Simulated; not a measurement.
Relaxed-ion elastic tensor of MgSe (wurtzite, space group No. 186) in GPa (Voigt order), PBEsol in a plane-wave PAW code; density 3.28 g/cm³, 26.16 Å³ per atom.

```tsv
	1	2	3	4	5	6
1	68.7	40.6	35.3	0.0	0.0	0.0
2	40.6	68.7	35.3	0.0	0.0	0.0
3	35.3	35.3	67.6	0.0	0.0	0.0
4	0.0	0.0	0.0	13.7	0.0	0.0
5	0.0	0.0	0.0	0.0	13.7	0.0
6	0.0	0.0	0.0	0.0	0.0	14.0
```

**Question.** Is the crystal mechanically stable?

**Answer.** Yes: the smallest eigenvalue of C is 13.7 GPa.

**Question.** Work out the Voigt, Reuss and Hill averages.

**Answer.** K_V = 47.5, K_R = 47.4, K_H = 47.5; G_V = 14.5, G_R = 14.4, G_H = 14.5 GPa.

**Question.** Give Young's modulus, Poisson's ratio, Pugh's ratio and the universal anisotropy index.

**Answer.** E = 9KG/(3K + G) = 39.4 GPa; ν = 0.36; K/G = 3.28 (ductile by the Pugh limit of 1.75); A_U = 5G_V/G_R + K_V/K_R − 6 = 0.04.

**Question.** Estimate the sound speeds and the Debye temperature.

**Answer.** v_l = √((K + 4G/3)/ρ) = 4510 m/s, v_t = √(G/ρ) = 2100 m/s, mean 2370 m/s; Θ = (h/k)(3n/4πV)^(1/3) v_m = 237 K.

**Question.** How much does each axis shrink under pressure?

**Answer.** Linear compressibilities β_i = Σ_j S_ij (j = 1 to 3): x 6.6, y 6.6, z 7.9 per TPa.

Space group P6_3mc (wurtzite). The first step of the workflow began from a Materials Project structure, measured or hypothetical; the Crystallography Open Database copy checked does not list it. COD files the formula under space group No. 225, so this cell is another polymorph or a model. Its standing as an ambient phase is unchecked. Symmetry was held in the PBEsol relaxation; phonons on a q-mesh show no instability.

Potentials: the later of the program's two PAW sets.
